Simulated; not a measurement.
**ZnSnO₂ and its competing phases**

Level of theory: DFT PBE, scalar-relativistic, plane waves, PAW. Settings: cutoff 420 eV, Γ-centred meshes spaced at most about 0.3 Å⁻¹, and about 0.25 Å⁻¹ or finer for metals (2π included), Gaussian smearing. No spin polarisation.

The zero of energy is the elements' standard structures at the same level (O₂ as a molecule); no fitted shifts are applied. The references include grey tin.

Temperature and zero-point effects are left out. Weakly bound directions are ill-defined at this level, which has no dispersion term (SnO P4/nmm).

The competitors are the elements and 12 reference phases of this chemical system (from databases or known types, among them Sn2O, Sn3O, Sn3O4, SnO, SnO2, Zn2Sn, Zn3Sn, Zn5O12), relaxed at the same level; other known phases may be missing.

The candidate was reached from: FeCuS2 type (P-4m2).

```cif
data_structure
_symmetry_space_group_name_H-M 'P-4m2'
_symmetry_Int_Tables_number 115
_cell_length_a 3.4907
_cell_length_b 3.4907
_cell_length_c 5.1687
_cell_angle_alpha 90.000
_cell_angle_beta 90.000
_cell_angle_gamma 90.000
_cell_volume 62.98
loop_
_atom_site_label
_atom_site_type_symbol
_atom_site_symmetry_multiplicity
_atom_site_Wyckoff_symbol
_atom_site_fract_x
_atom_site_fract_y
_atom_site_fract_z
_atom_site_occupancy
Zn1 Zn 1 a 0.00000 0.00000 0.00000 1
Sn1 Sn 1 c 0.50000 0.50000 0.50000 1
O1 O 2 g 0.50000 0.00000 0.19971 1
```

The lowest competing mixture at this composition:

```
phase       space group             source  share of atoms  ΔE_f (eV/atom)
  SnO  P4/nmm (No. 129)                COD          0.5000          -1.261
  ZnO  P6_3mc (No. 186)  Materials Project          0.5000          -1.424
```

**Question.** What are the hull's energy here, the candidate's formation energy and its margin?

**Answer.** The hull lies at -1.342 eV/atom, the weighted sum of the last column. The candidate has -1.057 eV/atom, which is 0.29 eV/atom above it. The candidate matches no cell in the subsets of the Crystallography Open Database and the Materials Project at hand. The margin is far too high for a likely synthesis. Shaken at random and relaxed again it fell by 80 meV/atom, so it probably isn't a firm minimum.
